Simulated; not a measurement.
A plane-wave DFT run (scalar-relativistic PAW potentials unless the input names others): input and command.

```yaml
crystal:
  lattice:
    - [5.2356687927, 0.0, 0.0]
    - [-2.6178343964, 4.5342221803, 0.0]
    - [0.0, 0.0, 8.2781943846]
  atoms:
    - { symbol: Zn, position: [0.3333333333, 0.6666666667, 0.25] }
    - { symbol: Zn, position: [0.6666666667, 0.3333333333, 0.75] }
    - { symbol: Hg, position: [0.0, 0.0, 0.25] }
    - { symbol: Hg, position: [0.0, 0.0, 0.75] }
    - { symbol: Hg, position: [0.3333333333, 0.6666666667, 0.5732832962] }
    - { symbol: Hg, position: [0.6666666667, 0.3333333333, 0.0732832962] }
    - { symbol: Hg, position: [0.3333333333, 0.6666666667, 0.9267167038] }
    - { symbol: Hg, position: [0.6666666667, 0.3333333333, 0.4267167038] }
basis:
  ecutwfc: 420
kpoints:
  mp_grid: { grid: [12, 12, 4] }
hamiltonian:
  xc: pbe
scf:
  max_iter: 100
output:
  forces: true
  eigenvalues: true
  stress: true
```

```bash
dft run input.yaml --threads 1 --pin off --max-ram 2560MiB --backend cpu --events-out ev --progress --plain --runs-dir out
```

What will the program do with this input?

The program refuses it, because of no occupation method (scf.occupations: {"method": "gaussian", "width": 0.1} → not typed). With the sound run's settings it is accepted.

Abridged log:
```
Error: YAML parse error: `scf.occupations.method` is required: fixed only where the cell keeps a band gap throughout the run, explicit beside scf.occupations.values (under evaluate: without them), else a smearing such as fermi_dirac (scf.occupations.width is optional; its entry in the input reference gives the default)
```